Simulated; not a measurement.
NdC₂:
```yaml
crystal:
  lattice:
    - [-1.92424, 1.92424, 3.20648]
    - [1.92424, -1.92424, 3.20648]
    - [1.92424, 1.92424, -3.20648]
  atoms:
    - { symbol: C, position: [0.39973, 0.39973, 0.00000] }
    - { symbol: C, position: [0.60027, 0.60027, 0.00000] }
    - { symbol: Nd, position: [0.00000, 0.00000, 0.00000], spin: 3.3 }
```

Relaxed with r²SCAN.

Question: Which orbitals make up the states near the Fermi level in r²SCAN (plane waves, PAW)?

Answer: Within 0.5 eV of the Fermi level: Nd 4f 57 %, Nd 5d 24 %, C 2p 17 %. Projections are on Löwdin-orthogonalised atomic valence shells; empty p or d shells of many metals are not among them.

Question: Tabulate the density of states.

Answer: States/eV per cell of 3 atoms, in 0.25 eV bins, energy from the Fermi level.

```
E (eV)  total  Nd 4f  C 2p  Nd 5d
------  -----  -----  ----  -----
-7.85    0.00   0.00  0.00   0.00
-7.60    0.00   0.00  0.00   0.00
-7.35    0.26   0.00  0.09   0.07
-7.10    1.83   0.02  0.62   0.38
-6.85    1.75   0.02  0.60   0.32
-6.60    1.53   0.02  0.54   0.24
-6.35    1.28   0.03  0.45   0.19
-6.10    0.81   0.03  0.29   0.10
-5.85    0.47   0.02  0.17   0.04
-5.60    0.19   0.01  0.11   0.02
-5.35    0.89   0.01  0.62   0.12
-5.10    2.11   0.03  1.51   0.31
-4.85    2.57   0.04  1.93   0.40
-4.60    2.66   0.04  2.06   0.40
-4.35    3.04   0.06  2.41   0.39
-4.10    3.02   0.09  2.38   0.37
-3.85    2.27   0.09  1.73   0.29
-3.60    1.77   0.07  1.27   0.25
-3.35    1.18   0.04  0.74   0.21
-3.10    1.36   0.06  0.86   0.21
-2.85    1.95   0.12  1.26   0.21
-2.60    1.06   0.04  0.71   0.10
-2.35    0.03   0.00  0.01   0.02
-2.10    0.16   0.05  0.04   0.07
-1.85    3.94   3.64  0.12   0.16
-1.60    7.99   7.63  0.16   0.13
-1.35    0.48   0.24  0.10   0.13
-1.10    0.37   0.07  0.12   0.17
-0.85    0.45   0.08  0.15   0.21
-0.60    0.57   0.12  0.19   0.25
-0.35    0.85   0.25  0.25   0.34
-0.10    1.33   0.62  0.30   0.39
0.15     1.91   1.14  0.29   0.44
0.40     2.60   1.85  0.30   0.40
0.65     6.45   5.64  0.33   0.42
0.90     2.53   1.69  0.34   0.44
1.15     2.04   1.17  0.38   0.44
1.40     4.22   3.32  0.36   0.49
1.65     2.38   1.33  0.47   0.54
1.90     2.90   1.89  0.42   0.54
2.15     9.35   8.37  0.37   0.54
2.40     3.52   2.56  0.40   0.50
2.65     2.75   1.69  0.42   0.56
2.90     3.24   2.17  0.45   0.53
3.15     7.01   5.66  0.58   0.65
```

Space group I4/mmm (MoSi2 or CaC2 type). The workflow started from an entry of the Crystallography Open Database (COD). Whether it is the stable phase at ambient conditions was not checked. The cell was relaxed with r²SCAN under the symmetry of its start; its stability against distortions is not shown here. Spin order of the final state: ferromagnetic, the only order run, not a proven ground state. The cell computed holds one magnetic atom, so no antiferromagnetic order was within reach. The 4f shell is in the valence, and the state reached may lie above the lowest one. Other orbital occupations within this spin state were not tried. No Hubbard U is applied. Spin–orbit coupling is left out wherever it is not named.

Potentials: the later of the program's two PAW sets.
